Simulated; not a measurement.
## Li2Ti4O9: Field gradients at the nuclei

The cell is a Materials Project structure (computed, not necessarily an observed phase), atoms as given.

Space group P-3c1 (No. 165); a = 5.0222, c = 13.8179 Å, γ = 120.00°.

| site | Wyckoff | site symmetry | x | y | z |
| --- | --- | --- | --- | --- | --- |
| Li | 4c | 3.. | 0.0000 | 0.0000 | 0.6453 |
| Ti5 | 4d | 3.. | 0.3333 | 0.6667 | 0.5249 |
| Ti6 | 4d | 3.. | 0.3333 | 0.6667 | 0.8123 |
| O13 | 6f | .2. | 0.0000 | 0.6617 | 0.2500 |
| O14 | 12g | 1 | 0.0256 | 0.6428 | 0.9184 |

One atom of each set is listed.

All values are calculated (DFT, r2SCAN, plane waves and PAW, scalar-relativistic, 500 eV cutoff, Γ-centred 5×5×2 k-points, Fermi–Dirac smearing 0.02 eV), not measured.

Conventions: |V_zz| ≥ |V_yy| ≥ |V_xx|, η = (V_xx − V_yy)/V_zz, C_Q = eQV_zz/h.

⁶Li: I = 1, Q = -0.8080 mb; Ti-47: I = 5/2, Q = 302.0 mb; ¹⁷O: I = 5/2, Q = -25.58 mb. Quadrupole moments are those of Pyykkö's year-2017 table.

Q: Which values are expected at the nuclei?

A: 

```tsv
site	atoms	first shell	V_xx, V_yy, V_zz (10²¹ V/m²)	η	C_Q (MHz)
Li	4	6 O at 2.06–2.23 Å	-0.003, -0.003, 0.005	0.00	0.000
Ti5	4	6 O at 1.87–2.09 Å	-1.33, -1.33, 2.66	0.00	19.4
Ti6	4	6 O at 1.87–2.09 Å	-0.63, -0.63, 1.26	0.00	9.22
O13	6	2 Ti at 1.87 Å, 2 Li at 2.23 Å	0.091, 2.01, -2.10	0.91	1.30
O14	12	3 Ti at 1.87–2.09 Å, 1 Li at 2.06 Å; also 1 Li at 3.29 Å	0.81, 1.84, -2.64	0.39	1.63
```

An axis of threefold or higher order runs through Li, Ti5 and Ti6, so V_zz lies along it and η is zero.

Cost: a run of the calculation behind this (30 atoms in its input) took 91 s on one thread of Arm Neoverse V2. Launch command: `dft run input.yaml --threads 1 --pin off --max-ram 2560MiB --backend cpu --events-out ev --progress --plain --runs-dir out`. The host was shared, so the time is rough. The program was a development build.
